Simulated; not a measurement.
**Question.** Each is relaxed and computed with plane-wave PAW PBE. Which is the only one with a gap?
(A) TiC, P6_3/mmc (Ti on 2c, C on 2d)
(B) InMo2C, P6_3/mmc (In on 2d, Mo on 4f, C on 2a)
(C) Te2Mo, P6_3/mmc (Te on 4f, Mo on 2c)
(D) AlMo2C, P6_3/mmc (Al on 2d, Mo on 4f, C on 2a)

**Answer.** C, Te2Mo, P6_3/mmc (Te on 4f, Mo on 2c). Te2Mo: gap 0.97 eV (indirect); InMo2C: metal; AlMo2C: metal; TiC: metal. Typed or built starts, not in the databases checked: InMo2C, P6_3/mmc (In on 2d, Mo on 4f, C on 2a); AlMo2C, P6_3/mmc (Al on 2d, Mo on 4f, C on 2a); TiC, P6_3/mmc (Ti on 2c, C on 2d). Not the usual ambient phase: TiC, P6_3/mmc (Ti on 2c, C on 2d). Weakly bound layers, chains or molecules computed without a dispersion correction, so cells and soft constants are ill determined: Te2Mo, P6_3/mmc (Te on 4f, Mo on 2c). All cells were relaxed under the symmetry of their starts (and spin orders); stability against distortions was not tested throughout. Rows with no word on spin ran without spin polarisation. Spin–orbit coupling is left out wherever it is not named.

Potentials: the earlier of the program's two PAW sets.
